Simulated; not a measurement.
BAs:
Space group F-43m (No. 216); a = b = c = 4.7678 Å, α = β = γ = 90.00°

| atom | site | symmetry | x | y | z |
|---|---|---|---|---|---|
| B | 4c | -43m | 0.2500 | 0.2500 | 0.2500 |
| As | 4a | -43m | 0.0000 | 0.0000 | 0.0000 |
(The calculation used a cell of 2 atoms; values per cell refer to that cell.)

Relaxed with PBEsol.

Decompose the optical modes at the zone centre into irreducible representations, and say which are infrared and Raman allowed.

Point group -43m: Γ_opt = T2. Infrared: T2. Raman: T2.

Assign frequencies (DFPT, the unnamed program at the PBEsol level (PAW); without the LO–TO term).

T2 690 cm⁻¹.

Symmetry was held in the PBEsol relaxation.

Potentials: the earlier of the program's two PAW sets. The files were generated under PBE; for other functionals the program regenerates the frozen cores, and for LDA and PBEsol the local potential too.
